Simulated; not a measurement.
ZnO in space group Pm-3n (No. 223; Zn on 6c, O on 6d) under volume change, the unnamed program at the r²SCAN level (PAW), scaled uniformly.

```csv
V (Å³/atom),E − E(relaxed) (meV/atom),P (GPa),gap on the k-mesh (eV)
13.174,51.8,13.85,1.39
13.609,21.8,8.47,1.39
14.043,___,___,___
14.477,0.0,0.01,1.38
14.912,4.6,-3.30,1.37
15.346,17.4,-6.11,1.35
15.780,___,___,___
```

**Question.** Complete the blanks.

**Answer.** 
- 15.780, E − E(relaxed) (meV/atom): 37.3
- 15.780, P (GPa): -8.51
- 15.780, gap on the k-mesh (eV): 1.33
- 14.043, E − E(relaxed) (meV/atom): 5.2
- 14.043, P (GPa): 3.90
- 14.043, gap on the k-mesh (eV): 1.39

**Question.** What does a third-order Birch–Murnaghan fit give for V₀, B₀ and B′?

**Answer.** V₀ = 14.48 Å³/atom, B₀ = 119 GPa, B′ = 4.4.

The start of the workflow was typed in or built on a structure type; neither database checked (COD, Materials Project) lists it. It is not the phase usual at ambient conditions (space group No. 186). The r²SCAN relaxation kept the symmetry of its start; its stability against distortions is not shown here.

Potentials: the earlier of the program's two PAW sets. The files were generated under PBE; for other functionals the program regenerates the frozen cores, and for LDA and PBEsol the local potential too.
